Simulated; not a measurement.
Input:

CsBr:
Space group Pm-3m (No. 221); a = 4.389 Å, b = 4.389 Å, c = 4.389 Å, α = 90.00°, β = 90.00°, γ = 90.00°

| atom | site | symmetry | x | y | z |
|---|---|---|---|---|---|
| Cs | 1a | m-3m | 0.0000 | 0.0000 | 0.0000 |
| Br | 1b | m-3m | 0.5000 | 0.5000 | 0.5000 |

This is the PBE-relaxed structure.

Question: All from PBE in a plane-wave PAW code, unless another level is named. Predict the Bader charges.

Answer: Cs +0.82, Br -0.82 e.

The PBE relaxation kept the symmetry of its start. Spin–orbit coupling is left out wherever it is not named.

Potentials: the later of the program's two PAW sets.
